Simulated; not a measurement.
A short materials screen. The current through a thin insulator falls as exp(−2kd), with k the slowest decay constant of states in the gap.

The yardstick is sapphire. The Fermi level is put at mid-gap. Of the planes computed for each crystal, the one with the slowest decay is listed. Wanted: the thickness for 4 decades of attenuation, and how many decades a 1.0 nm film gains over the reference.

Computed with a plane-wave PAW program. plane, in the cell as filed, gap, decay constant k, slowest state: r²SCAN, complex band structure, on cells taken as filed or relaxed beforehand.

Whether these are the forms stable at ambient conditions was not checked: Rb2AgVS4 (Fddd, oF64); SiC2N4 (Pn-3m, cP14); Rb2NaYF6 (Fm-3m, cF40); LaCN2Cl (P2₁/m, mP10). Run without spin polarisation: Rb2AgVS4 (Fddd, oF64). Cells under pressure at the level used (negative: too large): sapphire −7 GPa, SiC2N4 (Pn-3m, cP14) −2 GPa, Rb2NaYF6 (Fm-3m, cF40) −3 GPa. Spin–orbit coupling is left out unless named; it moves the gap of Rb2NaYF6 (Fm-3m, cF40) by under 0.05 eV; no shift is given for Rb2AgVS4 (Fddd, oF64), LaCN2Cl (P2₁/m, mP10).

Model: decades per nm = 2k × 10 Å/ln 10 = 8.686 k; thickness = 4/(decades per nm); extra decades of a 1.0 nm film = 1.0 × (row − reference).

| crystal | plane, in the cell as filed | gap on the mesh (eV) | k at mid-gap (1/Å) | planes computed | slowest state | decades per nm | thickness (nm) | decades beyond the reference |
|---|---|---|---|---|---|---|---|---|
| Rb2AgVS4 (Fddd, oF64) | (001) | 1.58 | 0.447 | 1 | at Γ | 3.883 | 1.03 | 0.5 |
| lonsdaleite | (001) | 3.58 | 0.258 | 2 | at Γ | ? | ? | ? |
| sapphire (α-Al2O3), reference | (001) | 6.77 | 0.391 | 3 | at Γ | 3.396 | 1.18 | 0.0 |
| SiC2N4 (Pn-3m, cP14) | (110) | 4.76 | 0.368 | 1 | off Γ | ? | ? | ? |
| Rb2NaYF6 (Fm-3m, cF40) | (111) | 7.26 | 0.544 | 1 | at Γ | ? | ? | ? |
| LaCN2Cl (P2₁/m, mP10) | (110) | 3.66 | 0.410 | 2 | off Γ | 3.561 | 1.12 | 0.2 |
| 4H-SiC | (111) | 2.60 | 0.218 | 1 | off Γ | 1.894 | 2.11 | −1.5 |

Task: Complete the blanks.

Result: 
- Rb2NaYF6 (Fm-3m, cF40): decades per nm: 8.686 × 0.544 = 4.725; thickness: 4/4.725 = 0.85 nm; decades beyond the reference: 1.0 × (4.725 − 3.396) = 1.3.
- SiC2N4 (Pn-3m, cP14): decades per nm: 8.686 × 0.368 = 3.196; thickness: 4/3.196 = 1.25 nm; decades beyond the reference: 1.0 × (3.196 − 3.396) = −0.2.
- lonsdaleite: decades per nm: 8.686 × 0.258 = 2.241; thickness: 4/2.241 = 1.78 nm; decades beyond the reference: 1.0 × (2.241 − 3.396) = −1.2.

By decades per nm (highest first): Rb2NaYF6 (Fm-3m, cF40) (4.725 ± 0.28), Rb2AgVS4 (Fddd, oF64) (3.883 ± 0.23), LaCN2Cl (P2₁/m, mP10) (3.561 ± 0.21) ≈ sapphire (3.396 ± 0.20) ≈ SiC2N4 (Pn-3m, cP14) (3.196 ± 0.19), lonsdaleite (2.241 ± 0.13), 4H-SiC (1.894 ± 0.11). The ± follows from allowances picked for this note (decay constant k 6 %), carried to first order and added in quadrature; ≈ joins neighbours closer than their two ± added in quadrature. At the edge of that rule, so that a last digit could turn the call: LaCN2Cl (P2₁/m, mP10) and Rb2AgVS4 (Fddd, oF64). 2 of the 6 others clearly beat the reference on this figure.

The gaps are the functional's own, as a rule smaller than measured ones, and k shrinks with them; planes not computed could decay more slowly; interface matching and symmetry filtering by the electrodes are not included. Where several phases of a formula are at hand, those over 0.1 eV/atom above the lowest were not drawn (by r²SCAN where it compared them, else by the largest value; a layered or molecular lowest phase counts only with a dispersion term); other phases could lie lower still. Crystals of Pb, Bi, Tl or Hg, those whose gap spin–orbit coupling moves by over 0.3 eV, and those of Te, I or Sb with no such test at hand were not drawn. Rows were sampled with a lean to familiar crystals, related or not, whatever their agreement with measurement; tables with many equal figures were not kept. Limits of the draw: gap over 1 eV, no layered crystals, primitive or conventional cells alone; no unfamiliar magnets, and cubic perovskites only if shown or known to be stable. As a rule kept out of such tables: 4f compounds, open-shell compounds run without a Hubbard term, cells found unstable in the tests at hand, cells close to a higher symmetry, and runs set to a pressure or over 12 % in volume from the crystal's fullest run.
